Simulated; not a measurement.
Si:
```
CELL_PARAMETERS angstrom
      1.92230     1.10984    22.04755
     -1.92230     1.10984    22.04755
      0.00000    -2.21968    22.04755
ATOMIC_POSITIONS crystal
  Si 0.91059 0.91059 0.91059
  Si 0.94651 0.94651 0.94651
  Si 0.29179 0.29179 0.29179
  Si 0.32739 0.32739 0.32739
  Si 0.67261 0.67261 0.67261
  Si 0.70821 0.70821 0.70821
  Si 0.05349 0.05349 0.05349
  Si 0.08941 0.08941 0.08941
  Si 0.76802 0.76802 0.76802
  Si 0.80363 0.80363 0.80363
  Si 0.48218 0.48218 0.48218
  Si 0.51782 0.51782 0.51782
  Si 0.19637 0.19637 0.19637
  Si 0.23198 0.23198 0.23198
```

Relaxed with r²SCAN. Special points in fractions of this cell's reciprocal vectors: Γ (0.000, 0.000, 0.000); T (0.500, 0.500, 0.500); H2 (0.832, 0.168, 0.500); H0 (0.500, -0.168, 0.168); L (0.500, 0.000, 0.000); S0 (0.334, -0.334, 0.000); S2 (0.666, 0.000, 0.334); F (0.500, 0.000, 0.500).

Question: List the band energies nearest the valence-band maximum at these points for r²SCAN (plane waves, PAW).

Answer: In eV from the valence-band maximum; about four levels below and three above (degenerate sets whole), none deeper than 8.9 eV; points with the same levels are listed once.

```csv
k,below,above
Γ,-0.35 -0.35 -0.10 0.00 0.00,1.71 1.74 2.09
T,-0.13 -0.13 -0.10 -0.10,1.68 1.80 1.99
H2,-2.58 -2.49 -2.26 -2.23,1.67 1.80 2.09
L,-1.81 -1.81 -1.71 -1.34,0.86 0.89 1.18
S0,-2.60 -2.48 -2.26 -2.22,1.66 1.86 1.96
F,-2.00 -1.78 -1.48 -1.48,0.80 1.03 1.12
```

Space group R-3m. The start of the workflow was typed in or built on a structure type; neither database checked (COD, Materials Project) lists it. It is not the phase usual at ambient conditions (space group No. 227). The cell was relaxed with r²SCAN under the symmetry of its start; whether a distortion lowers the energy is not shown.

Potentials: the later of the program's two PAW sets.
